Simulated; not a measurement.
# CmPd3 in the AuCu3-type structure

The computed numbers are results of LDA, scalar-relativistic (collinear spin) in a plane-wave PAW code at 420 eV, 8×8×8 k-mesh, Gaussian smearing of 0.05 eV. The datasets are the program's generated set soft_2.

```yaml
crystal:
  lattice:
    - [4.06953, 0.00000, 0.00000]
    - [0.00000, 4.06953, 0.00000]
    - [0.00000, 0.00000, 4.06953]
  atoms:
    - { symbol: Cm, position: [0.00000, 0.00000, 0.00000] }
    - { symbol: Pd, position: [0.00000, 0.50000, 0.50000] }
    - { symbol: Pd, position: [0.50000, 0.50000, 0.00000] }
    - { symbol: Pd, position: [0.50000, 0.00000, 0.50000] }
```

The start was a prototype's sites filled with these elements; the Crystallography Open Database holds the compound in this structure.

Magnetic state: ferromagnetic, site spin moments Cm 6.55; Pd 0.06 μB.

The pressure at this geometry is -2.9 GPa.

Task: Which orbitals carry the states at the Fermi level, and how many states are there?

Result: Within 0.1 eV of it: Pd 4d 48 %, Cm 6d 28 %, Cm 7s 15 % (shares among the projected shells). The Fermi level sits on a steep edge: the density of states is 2.6, 1.3 and 1.1 states/eV per cell at −0.1, 0 and +0.1 eV.

Density of states (tetrahedra, averaged over 0.5 eV; states/eV per cell of 4 atoms; energy in eV from the Fermi level; projections on Löwdin-orthogonalised atomic orbitals, summed over sites):

```
    E  total  Pd 4d up  Pd 4d down  Cm 5f up  Cm 5f down  Cm 6d up  Cm 7s
-6.60    0.0       0.0         0.0       0.0         0.0       0.0    0.0
-6.10    0.2       0.0         0.0       0.0         0.0       0.0    0.1
-5.60    0.3       0.0         0.0       0.0         0.0       0.0    0.2
-5.10    0.6       0.1         0.0       0.0         0.0       0.1    0.3
-4.60    3.3       1.3         0.7       0.0         0.0       0.4    0.4
-4.10    9.5       4.1         3.5       0.2         0.0       0.6    0.4
-3.60    7.5       2.8         3.5       0.2         0.1       0.2    0.1
-3.10    6.2       2.4         2.9       0.2         0.0       0.2    0.0
-2.60    9.7       4.8         2.6       1.6         0.0       0.3    0.1
-2.10   12.7       3.7         6.1       1.6         0.1       0.4    0.1
-1.60   10.1       2.0         3.8       3.3         0.1       0.2    0.1
-1.10   10.9       3.1         2.0       5.2         0.1       0.2    0.1
-0.60    6.8       3.0         1.7       1.3         0.0       0.2    0.2
-0.10    2.5       0.8         0.7       0.1         0.0       0.2    0.2
 0.40    0.8       0.1         0.0       0.0         0.1       0.1    0.2
 0.90    0.4       0.0         0.0       0.0         0.1       0.1    0.1
 1.40    0.3       0.0         0.0       0.0         0.1       0.0    0.0
 1.90   12.0       0.0         0.6       0.0        10.9       0.0    0.0
 2.40    4.6       0.5         0.1       0.0         1.6       1.2    0.1
 2.90    4.8       0.4         0.4       0.0         0.3       1.4    0.1
 3.40    3.6       0.2         0.3       0.0         0.1       1.0    0.1
 3.90    2.2       0.1         0.2       0.0         0.1       0.4    0.0
 4.40    1.0       0.0         0.1       0.0         0.0       0.2    0.0
 4.90    0.9       0.0         0.0       0.0         0.0       0.3    0.0
 5.40    1.0       0.1         0.0       0.0         0.0       0.4    0.1
 5.90    1.4       0.1         0.0       0.0         0.0       0.4    0.1
```

Without a U the 5f levels of Cm lie too near the Fermi level, so their share of the states there, and what hangs on it, is overstated. Spin–orbit coupling, which matters for such heavy elements, is left out. The run wasn't fully tested for a lower electronic state. Site moments are of spin, integrated over atomic spheres. Only parallel moments were tried, so the real magnetic order may be another.

Time and hardware: the run behind this (4 atoms in its input, 2 SCF iterations) took 28 s on 4 threads (processor not recorded). Launch command: `dft run input.yaml --threads 4 --pin off --max-ram 4096MiB --backend cpu --events-out ev --progress --plain --runs-dir out`. The program was a development build.
